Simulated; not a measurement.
Ga₂O₃ (corundum, space group No. 167) at seven volumes, r²SCAN in a plane-wave PAW code, shape and atoms relaxed at each. One row is withheld.

```json
[
 {"V (Å³/atom)": "8.772", "P (GPa)": "?", "gap on the k-mesh (eV)": "?"},
 {"V (Å³/atom)": "9.062", "P (GPa)": "16.55", "gap on the k-mesh (eV)": "4.28"},
 {"V (Å³/atom)": "9.351", "P (GPa)": "7.61", "gap on the k-mesh (eV)": "3.91"},
 {"V (Å³/atom)": "9.640", "P (GPa)": "0.01", "gap on the k-mesh (eV)": "3.57"},
 {"V (Å³/atom)": "9.929", "P (GPa)": "-6.46", "gap on the k-mesh (eV)": "3.24"},
 {"V (Å³/atom)": "10.218", "P (GPa)": "-11.96", "gap on the k-mesh (eV)": "2.93"},
 {"V (Å³/atom)": "10.508", "P (GPa)": "-16.63", "gap on the k-mesh (eV)": "2.64"}
]
```

Q: Fit the shown pressures and predict the withheld one.

A: P = (3/2)B₀(x^(7/2) − x^(5/2))[1 + (3/4)(B′ − 4)(x − 1)] with x = (V₀/V)^(2/3). Least squares on the six rows gives V₀ = 9.640 Å³/atom, B₀ = 233 GPa, B′ = 4.42. At V = 8.772, x = 1.0649 and P = 27.10 GPa. The run itself gave 27.06 GPa.

Q: Do the same for the gap.

A: A parabola in y = ln(V/V₀) gives E_g = 3.57 + (-11.2)y + (5)y² eV; at y = -0.0944 that is 4.67 eV. The run gave 4.65 eV.

Space group R-3c (corundum). The r²SCAN relaxation kept the symmetry of its start; of distortions, only those at the zone centre were tested. Scalar-relativistic: spin–orbit coupling is off unless named, which matters more the heavier the elements.

Potentials: the earlier of the program's two PAW sets. The files were generated under PBE; for other functionals the program regenerates the frozen cores, and for LDA and PBEsol the local potential too.
